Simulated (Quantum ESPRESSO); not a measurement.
Field gradients of Na₂MoO₄ from the PAW reconstruction of the field gradient on a scalar-relativistic PBE ground state (a modified build of Quantum ESPRESSO, JTH datasets), 30 Ha, k-mesh 5×5×5 through Γ:

```
MoNa2O4
1.0
    0.00000     4.51563     4.51563
    4.51563     0.00000     4.51563
    4.51563     4.51563     0.00000
Na Mo O
4 2 8
Cartesian
  5.64454   5.64454   5.64454
  5.64454   3.38673   3.38673
  3.38673   3.38673   5.64454
  3.38673   5.64454   3.38673
  0.00000   0.00000   0.00000
  2.25782   2.25782   2.25782
  3.28106   3.28106   3.28106
  8.00803   5.53888   5.53888
  5.75021   5.75021   3.28106
  5.53888   8.00803   5.53888
  3.28106   5.75021   5.75021
  8.00803   8.00803   8.00803
  5.75021   3.28106   5.75021
  5.53888   5.53888   8.00803
```
Geometry: a computed entry of the Materials Project; it was not checked against measured cells. It is Na2MoO4 in Fd-3m; whether this form has been observed was not checked. Stability against distortions was not tested. Forces on the atoms reach 0.15 eV/Å at this level. The run has no spin polarisation.

Vzz is the sum of three terms, each taken along its main axis: the smooth valence density, the ions (nucleus and frozen core) with the augmentation charges of all other spheres, and the all-electron minus smooth density in the atom's own sphere. The split hangs on the datasets.  Cores are frozen. Against all-electron runs on small test molecules, this scheme's |Vzz| missed by −2 to +6 % on O. Na had no test against all-electron runs.

```
site                              smooth valence density  ions and other spheres  own sphere  Vzz (a.u.)
--------------------------------  ----------------------  ----------------------  ----------  ----------
Na (atoms 1, 2, 3, 4)                              0.070                  -0.058         [?]         [?]
O (atoms 7, 8, 9, 10, 11, 12, …)                  -0.388                   0.472         [?]         [?]
```

### Question
Some entries are withheld; supply them.

### Answer

- Na (atoms 1, 2, 3, 4), own sphere: 0.092
- Na (atoms 1, 2, 3, 4), Vzz (a.u.): 0.104
- O (atoms 7, 8, 9, 10, 11, 12, …), own sphere: 0.140
- O (atoms 7, 8, 9, 10, 11, 12, …), Vzz (a.u.): 0.225
